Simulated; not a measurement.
MoS (CsCl type, Pm-3m), r²SCAN (plane waves, PAW), all energies at zero smearing, with the estimated change up to a 700 eV cutoff added, with one set of potentials and settings (totals compare only within such a set). Cell of 2 atoms (1 Mo, 1 S): -5873.753 eV.

```tsv
element	reference phase	E (eV/atom)
Mo	Im-3m, 1 atoms in the cell	-4967.6249
S	P2/c, 32 atoms in the cell	-905.8150
```

Formation energy per atom, worked out: (-5873.753 − 1×(-4967.6249) − 1×(-905.8150))/2 = -0.156 eV/atom (-15 kJ per mol of atoms), at 0 K, without zero-point energy or fitted corrections.

A made-up cell: these elements were put on the sites of a structure type; neither database checked (COD, Materials Project) lists it. Its standing as an ambient phase is unchecked. The r²SCAN relaxation kept the symmetry of its start; whether a distortion lowers the energy is not shown. The run is not spin-polarised. The references are the lowest solids computed at this level, not always the standard phases.

Potentials: the earlier of the program's two PAW sets. The files were generated under PBE; for other functionals the program regenerates the frozen cores, and for LDA and PBEsol the local potential too.
